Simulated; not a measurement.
## How far is this Al₂C from the hull?

Method: DFT PBE, scalar-relativistic, plane waves, PAW. All cells share a 420 eV cutoff and Γ-centred k meshes spaced at most about 0.3 Å⁻¹ (about 0.25 or finer for metals, 2π included). No spin polarisation.

Formation energies are uncorrected and refer to the elements' standard structures at the same level.

All energies are static (0 K, no zero-point motion). The reference form of C is held partly by dispersion forces, which this level lacks.

The competitors are the elements and 1 reference phase of this chemical system (from databases or known types: Al4C3), relaxed at the same level; other known phases may be missing.

The candidate was reached from: a relaxed cell, shaken at random and relaxed again.

```
Al C
1.0
     4.95279    0.00000    0.00000
     0.00000    3.06084    0.00000
    -1.21643    0.00000    5.06780
Al C
4 2
Cartesian
  2.9903 0.0000 2.0310
  1.2966 1.5304 0.5823
  0.3875 0.0000 3.1063
  2.6566 1.5304 4.6011
  1.6771 1.5304 2.6943
  -0.8836 0.0000 4.7223
```

Problem. Where does it stand against these competitors?

Solution. Not stable. Its formation energy is 0.190 eV/atom. The lowest competing mixture at this composition is this:

| phase | space group | source | share of atoms | ΔE_f (eV/atom) |
| --- | --- | --- | --- | --- |
| Al | - | element | 0.2222 | 0.000 |
| Al4C3 | R-3m (No. 166) | COD | 0.7778 | -0.089 |

The mixture lies at -0.069 eV/atom, and the candidate lies 0.26 eV/atom above it. The candidate matches no cell in the subsets of the Crystallography Open Database and the Materials Project at hand. The margin is far too high for a likely synthesis.
